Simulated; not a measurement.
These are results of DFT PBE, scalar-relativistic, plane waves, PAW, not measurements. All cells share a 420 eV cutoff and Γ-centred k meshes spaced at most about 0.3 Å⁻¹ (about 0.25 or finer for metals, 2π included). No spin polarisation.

The zero of energy is the elements' standard structures at the same level; no fitted shifts are applied. The references include grey tin.

All energies are static (0 K, no zero-point motion). Weakly bound directions are ill-defined at this level, which has no dispersion term (SnSe Pnma). Spin–orbit coupling, which can matter for Te, is left out. Kohn–Sham gaps at this level usually fall short of measured ones. The reference forms of Se and Te are held partly by dispersion forces, which this level lacks.

The competitors are the elements and 10 reference phases of this chemical system (from databases or known types, among them Sn3Se, Sn3Te, Sn3Te2Se, SnSe, SnSe2, SnTe, SnTe3, Te3Se), relaxed at the same level; other known phases may be missing.

**Question.** Find a crystal containing Sn, Te and Se that lies within 0.1 eV/atom of the hull of database phases or under it, and is metallic.

**Answer.** SnTeSe, space group P4/nmm (No. 129), at -0.262 eV/atom against the elements, with no gap on its mesh. Around Sn lie 5 Se at 2.86–2.99 Å and 1 Te at 3.43 Å; Te is surrounded by 4 Te at 3.08 Å and 1 Sn at 3.43 Å; Se has 5 Sn at 2.86–2.99 Å.

```yaml
crystal:
  lattice:
    - [4.22179, 0.00000, 0.00000]
    - [0.00000, 4.22179, 0.00000]
    - [0.00000, 0.00000, 10.49542]
  atoms:
    - { symbol: Sn, position: [0.00000, 0.50000, 0.63813] }
    - { symbol: Sn, position: [0.50000, 0.00000, 0.36187] }
    - { symbol: Te, position: [0.50000, 0.00000, 0.03529] }
    - { symbol: Te, position: [0.00000, 0.50000, 0.96471] }
    - { symbol: Se, position: [0.00000, 0.50000, 0.36587] }
    - { symbol: Se, position: [0.50000, 0.00000, 0.63413] }
```

The lowest competing mixture:

```tsv
phase	space group	source	share of atoms	ΔE_f (eV/atom)
Te	-	element	0.3333	0.000
SnSe	Pnma (No. 62)	COD	0.6667	-0.439
```

The candidate lies 31 meV/atom above it (30 meV/atom from unrounded values). The candidate matches no cell in the subsets of the Crystallography Open Database and the Materials Project at hand. Such a margin is small enough for a metastable phase. Checks: no imaginary mode at Γ (other wave vectors untested). The answer needn't be unique; the calculation gave this one.
